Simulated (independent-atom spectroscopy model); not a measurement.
Simulated: angle-resolved photoelectron peak ratio of a uniform film on a substrate, with effective attenuation lengths from TPP-2M inelastic mean free paths (nominal band gaps) corrected for elastic scattering by the single-scattering albedo, Dirac-Hartree-Slater cross sections, magic-angle geometry in the dipole approximation. Angles are from the surface normal. Film W (17.34 g/cm³) on Si (2.33 g/cm³), photon energy 1253.6 eV, peaks W 4d5/2 (film) and Si 2s (substrate).

Attenuation lengths: 1.15 nm for the film peak in the film, 1.24 nm for the substrate peak in the film and 2.33 nm in the substrate.

Task: The model is R = R∞·[1 − exp(−d/(L_f cos θ))]/exp(−d/(L_s cos θ)), with L_f and L_s the lengths of the film and substrate peaks in the film, and R∞ = 5.246 the ratio of the two bulk signals. How thick is the film?

```
emission angle (°)  film/substrate ratio
                 0                  3.90
                10                  3.98
                20                  4.23
                30                  4.70
                40                  5.55
                45                  6.20
                50                  7.10
                55                  8.41
```

Result: d = 0.66 nm. At normal emission 1 − exp(−d/L_f) = 0.436 and exp(−d/L_s) = 0.586, which gives R ≈ 3.90.
